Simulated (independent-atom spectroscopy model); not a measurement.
# Angle-resolved photoemission from 5.6 nm B₄C on Al₂O₃

Calculated: angle-resolved photoelectron peak ratio of a uniform film on a substrate, with effective attenuation lengths from TPP-2M inelastic mean free paths (nominal band gaps) corrected for elastic scattering by the single-scattering albedo, Dirac-Hartree-Slater cross sections, magic-angle geometry in the dipole approximation. Angles are from the surface normal. Film B₄C (2.32 g/cm³) on Al₂O₃ (3.95 g/cm³), photon energy 1253.6 eV, peaks B 1s (film) and O 1s (substrate).

Attenuation lengths: 2.50 nm for the film peak in the film, 1.81 nm for the substrate peak in the film and 1.62 nm in the substrate.

The ratio is R = R∞·[1 − exp(−d/(L_f cos θ))]/exp(−d/(L_s cos θ)), with L_f and L_s the first two lengths and R∞ = 0.3841 the ratio of the bulk signals, which holds the third.

| emission angle (°) | film/substrate ratio |
| --- | --- |
| 0 | 7.56 |
| 10 | 7.96 |
| 20 | 9.36 |
| 30 | 12.6 |
| 40 | 20.6 |
| 45 | 29.2 |
| 50 | 45.7 |
| 55 | 82.6 |
